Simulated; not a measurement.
Cs:
Space group Im-3m (No. 229); a = 6.0116 Å, b = 6.0116 Å, c = 6.0116 Å, α = 90.00°, β = 90.00°, γ = 90.00°

```csv
atom,site,symmetry,x,y,z
Cs,2a,m-3m,0.0000,0.0000,0.0000
```
(The calculation used a cell of 1 atom; values per cell refer to that cell.)

Relaxed with the unnamed program at the PBEsol level (PAW). Indices refer to the conventional cell of Im-3m, a = 6.012 Å, b = 6.012 Å, c = 6.012 Å, α = 90.00°, β = 90.00°, γ = 90.00°.

### Question
Simulate the powder diffraction pattern (Cu Kα1, λ = 1.54056 Å; lines above 1 %) up to 2θ = 90°.

### Answer
Simulated powder pattern, Cu Kα1, λ = 1.54056 Å (kinematic, ideal powder, no thermal factors, no anomalous dispersion; the 30 strongest lines at most, above 1 %, up to 2θ = 90°):

```csv
2θ (°),d (Å),I/Imax (%),hkl
20.88,4.251,100,(110)
29.70,3.006,21,(200)
36.58,2.454,47,(211)
42.50,2.125,15,(220)
47.81,1.901,22,(310)
52.70,1.735,5.4,(222)
57.30,1.607,25,(321)
61.67,1.503,2.5,(400)
65.86,1.417,12,(411)+(330)
69.92,1.344,6.9,(420)
73.88,1.282,6.0,(332)
77.76,1.227,5.2,(422)
81.59,1.179,14,(431)+(510)
89.15,1.098,7.7,(521)
```

Symmetry was held in the PBEsol relaxation. Scalar-relativistic: spin–orbit coupling is off unless named, which matters more the heavier the elements.

Potentials: the earlier of the program's two PAW sets. The files were generated under PBE; for other functionals the program regenerates the frozen cores, and for LDA and PBEsol the local potential too.
